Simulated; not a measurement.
Input:

Sr₃SbN:
```cif
data_NSbSr3
_chemical_formula_sum 'Sr3 Sb1 N1'
_space_group_name_H-M_alt 'P 1'
_space_group_IT_number 1
_cell_length_a 5.17886
_cell_length_b 5.17886
_cell_length_c 5.17886
_cell_angle_alpha 90.000
_cell_angle_beta 90.000
_cell_angle_gamma 90.000
loop_
_space_group_symop_operation_xyz
  'x, y, z'
loop_
_atom_site_label
_atom_site_type_symbol
_atom_site_fract_x
_atom_site_fract_y
_atom_site_fract_z
_atom_site_occupancy
Sr1 Sr 0.00000 0.50000 0.50000 1
Sr2 Sr 0.50000 0.00000 0.50000 1
Sr3 Sr 0.50000 0.50000 0.00000 1
Sb1 Sb 0.00000 0.00000 0.00000 1
N1 N 0.50000 0.50000 0.50000 1
```

This is the HSE06-relaxed structure.

### Question
All from the unnamed program at the HSE06 level (PAW), unless another level is named. Give the gap with spin–orbit coupling.

### Answer
0.89 eV (at the special points and the edges found without it).

### Question
Predict the band gap.

### Answer
0.97 eV (direct).

### Question
Next, the valence-band maximum?

### Answer
at Γ.

Space group Pm-3m (anti-perovskite). The workflow started from a Materials Project entry (that database holds measured and hypothetical structures alike); the Crystallography Open Database copy checked does not list it. Its standing as an ambient phase is unchecked. Symmetry was held in the HSE06 relaxation; whether a distortion lowers the energy is not shown. The hybrid was solved on a coarse mesh, the path and, where they were found, the r²SCAN edge points; its band edges are the extreme levels among these. Spin–orbit coupling is left out wherever it is not named.

Potentials: the later of the program's two PAW sets.
